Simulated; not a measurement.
Fe3Rh:
```yaml
crystal:
  lattice:
    - [0.00000, 2.93105, 2.93105]
    - [2.93105, 0.00000, 2.93105]
    - [2.93105, 2.93105, 0.00000]
  atoms:
    - { symbol: Fe, position: [0.75000, 0.75000, 0.75000] }
    - { symbol: Fe, position: [0.25000, 0.25000, 0.25000] }
    - { symbol: Fe, position: [0.00000, 0.00000, 0.00000] }
    - { symbol: Rh, position: [0.50000, 0.50000, 0.50000] }
```

Relaxed with r²SCAN. The run started spin-polarised and ended ferromagnetic. Special points in fractions of this cell's reciprocal vectors: Γ (0.000, 0.000, 0.000); X (0.500, 0.000, 0.500); U (0.625, 0.250, 0.625); K (0.375, 0.375, 0.750); L (0.500, 0.500, 0.500); W (0.500, 0.250, 0.750).

**Question.** List the band energies nearest the Fermi level at these points for DFT-r²SCAN with PAW potentials.

**Answer.** In eV from the Fermi level; about four levels below and three above (degenerate sets whole), none deeper than 8.9 eV; … stands for higher levels left out; points with the same levels are listed once.

| k | below | above |
|---|---|---|
| Γ ↑ | -1.26 -1.26 -0.89 -0.89 -0.89 | 7.68 7.68 7.68 |
| X ↑ | -1.41 -1.16 -0.59 -0.59 | 0.18 0.39 0.39 |
| U ↑ | -1.32 -1.14 -0.64 -0.31 | 0.40 2.15 7.11 |
| L ↑ | -1.38 -1.38 -1.10 -0.54 | 6.65 6.65 … |
| W ↑ | -1.10 -1.10 -1.01 -0.29 -0.29 | 0.20 0.50 … |
| Γ ↓ | -1.61 -1.61 -1.61 -0.23 -0.23 -0.23 | 1.55 1.55 2.59 2.59 2.59 |
| X ↓ | -0.20 -0.20 -0.14 -0.14 | 0.38 0.38 0.69 |
| U ↓ | -0.94 -0.64 -0.61 -0.49 | 0.61 0.81 0.93 |
| L ↓ | -1.50 -1.50 -1.13 -0.87 -0.87 | 1.34 1.34 1.91 1.91 |
| W ↓ | -0.79 -0.79 -0.74 -0.63 | 0.69 1.03 1.24 1.24 |

Space group Fm-3m. The first step of the workflow began from a Materials Project structure, measured or hypothetical; the Crystallography Open Database copy checked does not list it. With Fe and Rh taken as one species the cell has the higher symmetry Im-3m, so it may be an ordered model of a mixed-site phase. Its standing as an ambient phase is unchecked. Symmetry was held in the r²SCAN relaxation; its stability against distortions is not shown here. Magnetic state: ferromagnetic, chosen from 5 collinear starts compared on coarse meshes (ties went to the first, and starts can fall back to one state), not a proven ground state. Other orbital occupations within this spin state were not tried. Scalar-relativistic: spin–orbit coupling is off unless named, which matters more the heavier the elements.

Potentials: the later of the program's two PAW sets.
